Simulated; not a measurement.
Single run: HCl

Input:

```yaml
crystal:
  lattice:
    - [0.0, 2.773151, 2.773151]
    - [2.773151, 0.0, 2.773151]
    - [2.773151, 2.773151, 0.0]
  atoms:
    - { symbol: H, position: [0.0, 0.0, 0.0] }
    - { symbol: Cl, position: [0.5, 0.5, 0.5] }
  symmetry: { tolerance: 0.0003 }
kpoints:
  mp_grid: { grid: [6, 6, 6], shift: [0, 0, 0] }
magnetization:
  spin_polarized: false
scf:
  occupations: { method: gaussian, width: 0.1578 }
hamiltonian:
  pseudopotentials: { kind: paw }
  xc: r2scan
basis:
  ecutwfc: 500
output:
  forces: true
  stress: true
  eigenvalues: true
  write_density: true
  write_potential: true
  elf: true
  volumetric_format: npy
accuracy: medium
```

Run with:

```bash
dft run input.yaml --threads 1 --pin off --max-ram 2560MiB --backend cpu --events-out ev --progress --plain --runs-dir out
```

Origin of the cell: a known structure type with other elements, at an estimated volume, so it need not be a known compound.

Output (shortened):

```
Pseudopotentials: kind: paw
Pseudopotential: H, paw, valence charge 1, recommended cutoff 500 eV (meta_gga), H.paw
Pseudopotential: Cl, paw, valence charge 7, recommended cutoff 500 eV (meta_gga), Cl.paw
Functional definition: r2SCAN
  exchange = r2scan_x(k0 = k0, k1 = k1, a1 = a1)
  correlation = r2scan_c
Crystal: 2 atoms, lattice volume = 42.653 Å³
Basis set: ecut = 500 eV, 1067 PW (Γ), exchange–correlation on 120×120×120 points (64 copies of the dense FFT grid, shifted against one another)
Bands: 8, of which v1, the nominal top of the filled ones, is band 4 counted from 1 (3 counted from 0)
Symmetry: 48 space group operations
Space group: Fm-3m (ITA 225), of the structure as read, at distance tolerance 1.0e-3 Å
[… 6 lines left out …]
Initial density: superposition of atomic densities (neutral atoms: chi_scale 0, normalization atom), corrected by the library's trained network
Functional: x = r2scan, c = r2scan; τ floored in thin density (d = 2e-4 eV/Å³)
SCF iter   1: F=—  HF=-1096.927321 eV  Δρ=1.30e-2  dr2=1.12e-1  dr2_τ=4.12e-3
SCF iter   2: F=—  HF=-1096.973309 eV  Δρ=1.36e-2  dr2=1.40e-1  dr2_τ=7.84e-3
SCF iter   3: F=—  HF=-1096.948680 eV  Δρ=2.67e-3  dr2=3.93e-3  dr2_τ=4.87e-5
SCF iter   4: F=—  HF=-1096.950695 eV  Δρ=2.08e-3  dr2=3.21e-3  dr2_τ=9.47e-5
SCF iter   5: F=—  HF=-1096.950181 eV  Δρ=8.56e-4  dr2=5.59e-4  dr2_τ=3.04e-6
SCF iter   6: F=—  HF=-1096.950084 eV  Δρ=1.85e-4  dr2=2.75e-5  dr2_τ=1.84e-7
SCF iter   7: F=—  HF=-1096.950079 eV  Δρ=1.94e-5  dr2=3.09e-7  dr2_τ=2.11e-9
SCF iter   8: F=-1096.950079 eV  HF=-1096.950079 eV  Δρ=2.95e-6  dr2=6.71e-9  dr2_τ=9.36e-11
SCF 1 converged in 8 iterations: F = -1096.950079 eV  dr2 = 6.71e-9
SCF converged after 8 iterations
Free energy (F): -1096.950079 eV
Harris-Foulkes:  -1096.950079 eV  (|F-HF|=4.38e-9)
Internal energy: -1096.943052 eV  (E = F + TS)
E sigma→0 (E₀):  -1096.946566 eV
Entropy (-TS):   -0.007027 eV (-3.514 meV/atom)
Fermi energy:    -1.980130 eV
--- Per-component energies (eV) ---
  E_band       = -49.264312
  E_kinetic    = 164.006515
  E_local      = -282.065891  (includes V_loc(G=0)·N_el)
  E_nonlocal   = 29.043257
  E_hartree    = 83.733950
  E_xc         = -107.837422
  E_vxc        = -140.379817  (∫ρ·V_xc dr)
  E_paw        = -666.294879  (= ΣΔE_a)
  E_vpaw       = 4.896088  (= ΣTr[D̂ρ^β])
  E_aug_tail   = -0.000140  (compensation charges beyond the density's cutoff)
  E_vtau       = 7.768765  (kinetic-family band-sum trace: ∫τ·v_τ [+ j·A + Jᵃ·Aᵃ] dr)
  E_ewald      = -317.392036
  E_core_change = -0.136407  (= ΣΔE_core)
  E_smearing   = -0.007027  (= −TS)
  Σ components = -1096.950079   (vs F -1096.950079, Δ=0.00e0)
--- Forces (eV/Å), atoms counted from 1 ---
  atom   1  H     -0.000000     0.000000     0.000000
  atom   2  Cl     0.000000    -0.000000     0.000000
  max |Σ_I F_I| component: 0.0 eV/Å
--- Stress (GPa, compression-positive) ---
       -9.770442      -0.000000      -0.000000
        0.000000      -9.770442      -0.000000
        0.000000       0.000000      -9.770442
  P = ⅓ Tr σ = -9.7704 GPa (-97.704 kbar)
```

Caveats: the k mesh is coarse if the cell is a metal; wide smearing.

The run took 2.3 s on 1 thread of Intel(R) Xeon(R) Platinum 8259CL CPU @ 2.50GHz (Skylake/Cascade Lake) (shared host), peak memory 0.5 GiB, from the program's own first density.
